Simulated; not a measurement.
Input for the program (plane-wave DFT, PAW):

```yaml
crystal:
  lattice:
    - [1.6068526231, -2.182359011, 0.0]
    - [1.6068526231, 2.182359011, 0.0]
    - [0.0, 0.0, 4.1770033743]
  atoms:
    - { symbol: Ta, position: [0.5, 0.5, 0.5] }
    - { symbol: Re, position: [0.0, 0.0, 0.0] }
basis:
  ecutwfc: 500
kpoints:
  mp_grid: { grid: [16, 16, 10] }
hamiltonian:
  xc: r2scan
scf:
  occupations: { method: gaussian, width: 0.1 }
output:
  forces: true
  stress: true
  eigenvalues: true
```

It can be run as
```bash
dft run input.yaml --threads 1 --pin off --backend cpu --events-out ev --progress --plain --runs-dir out  # memory cap (--max-ram) not shown
```

Computed with an electronic-structure code, DFT r2SCAN, scalar-relativistic, plane waves, PAW.

From the run's log, abridged (iterations and final results):

```
SCF iter   1: F=—  HF=-20825.196023 eV  |F-HF|=—  |Δ(HF+E_count)|=         —  Δρ=1.07e-2  dr2=5.83e-2  dr2_τ=1.30e-1  ethr=1.77e-3  ⟨swp⟩=5.4  Hψ=39106  notcnv=0
SCF iter   2: F=—  HF=-20825.244624 eV  |F-HF|=—  |Δ(HF+E_count)|=   4.86e-2  Δρ=5.39e-3  dr2=4.86e-3  dr2_τ=2.50e-3  ethr=2.08e-4  ⟨swp⟩=1.8  Hψ=12019  notcnv=0  defer=26
SCF iter   3: F=—  HF=-20825.245887 eV  |F-HF|=—  |Δ(HF+E_count)|=   1.26e-3  Δρ=2.71e-3  dr2=3.57e-3  dr2_τ=5.62e-4  ethr=1.74e-5  ⟨swp⟩=2.2  Hψ=11191  notcnv=0  defer=26
SCF iter   4: F=—  HF=-20825.245665 eV  |F-HF|=—  |Δ(HF+E_count)|=   2.22e-4  Δρ=3.81e-4  dr2=2.60e-5  dr2_τ=8.42e-6  ethr=1.28e-5  ⟨swp⟩=2.1  Hψ=9217  notcnv=0  defer=26
SCF iter   5: F=—  HF=-20825.245676 eV  |F-HF|=—  |Δ(HF+E_count)|=   1.11e-5  Δρ=9.31e-5  dr2=1.60e-6  dr2_τ=4.62e-7  ethr=9.28e-8  ⟨swp⟩=2.0  Hψ=10636  notcnv=0  defer=26
SCF iter   6: F=—  HF=-20825.245677 eV  |F-HF|=—  |Δ(HF+E_count)|=   1.20e-6  Δρ=3.20e-5  dr2=5.72e-7  dr2_τ=8.20e-8  ethr=5.72e-9  ⟨swp⟩=3.0  Hψ=14112  notcnv=0  defer=26
SCF iter   7: F=-20825.245677 eV  HF=-20825.245677 eV  |F-HF|=8.73e-9  |Δ(HF+E_count)|=   2.07e-8  Δρ=1.01e-5  dr2=2.70e-8  dr2_τ=3.62e-9  ethr=3.57e-10  ⟨swp⟩=4.2  Hψ=28235  notcnv=0
the search or the solves at the SCF's close seem to have found levels that the self-consistency loop had missed (the run counts 3). By its estimate they hold under 1e-12 electrons; where the run keeps them, the occupations were computed again with them
SCF 1 converged in 7 iterations: F = -20825.245677 eV  dr2 = 2.70e-8
SCF converged after 7 iterations
Free energy (F): -20825.245677 eV
Harris-Foulkes:  -20825.245677 eV  (|F-HF|=8.73e-9)
Internal energy: -20825.241447 eV  (E = F + TS)
E sigma→0 (E₀):  -20825.243562 eV
Entropy (-TS):   -0.004230 eV (-2.115 meV/atom)
Fermi energy:    24.321980 eV
--- Per-component energies (eV) ---
  E_band       = -140.083826
  E_kinetic    = 919.240063
  E_local      = -1201.311815  (includes V_loc(G=0)·N_el)
  E_nonlocal   = 66.106560
  E_hartree    = 439.678231
  E_xc         = -595.209372
  E_vxc        = -568.123050  (∫ρ·V_xc dr)
  E_paw        = -17113.797806  (= ΣΔE_a)
  E_vpaw       = -264.557830  (= ΣTr[D̂ρ^β])
  E_aug_tail   = 0.000049  (compensation charges beyond the density's cutoff)
  E_vtau       = 29.207642  (kinetic-family band-sum trace: ∫τ·v_τ [+ j·A + Jᵃ·Aᵃ] dr)
  E_ewald      = -3338.720206
  E_core_change = -1.227151  (= ΣΔE_core)
  E_smearing   = -0.004230  (= −TS)
--- Forces (eV/Å), atoms counted from 1 ---
  atom   1  Ta     0.00000000     0.00000000     0.00000000
  atom   2  Re     0.00000000     0.00000000     0.00000000
--- Stress (GPa, compression-positive) ---
       21.706417       0.000000       0.000000
        0.000000      39.724735       0.000000
        0.000000       0.000000      46.469004
  P = ⅓ Tr σ = 35.9667 GPa (359.667 kbar)
--- Band table (eV; the first three rows and the last of 438) ---
  k-point 0: bands = ["-57.8694", "-44.9481", "-19.2707", "-18.9228", "-18.6600", "-10.9637", "-10.3329", "-10.0607", "13.8558", "17.2812", "19.4530", "22.0465", "23.3713", "23.5033", "25.4852", "26.2170", "26.5210", "29.0370"]
  k-point 1: bands = ["-57.8694", "-44.9484", "-19.2637", "-18.9221", "-18.6600", "-10.9814", "-10.3358", "-10.0607", "14.0089", "17.3337", "19.5032", "22.1859", "23.3839", "23.3979", "25.4733", "25.5552", "26.6445", "28.9415"]
  k-point 2: bands = ["-57.8692", "-44.9491", "-19.2453", "-18.9205", "-18.6599", "-11.0278", "-10.3434", "-10.0605", "14.4500", "17.4632", "19.6461", "22.5939", "23.1149", "23.3701", "24.5244", "25.4427", "26.3191", "28.7216"]
  k-point 437: bands = ["-57.7618", "-44.7339", "-19.6341", "-19.3643", "-19.0179", "-11.7197", "-11.1135", "-10.7948", "18.5413", "19.6381", "19.9169", "20.7150", "22.1946", "23.6158", "24.1045", "25.9997", "28.5297", "32.7153"]
```

The calculation finished and met its thresholds.

Spin–orbit coupling is left out, which can shift energies with elements as heavy as these.

The r2SCAN single point behind this (2 atoms in its input) took 60 s on one thread (processor not recorded). The program was a development build.
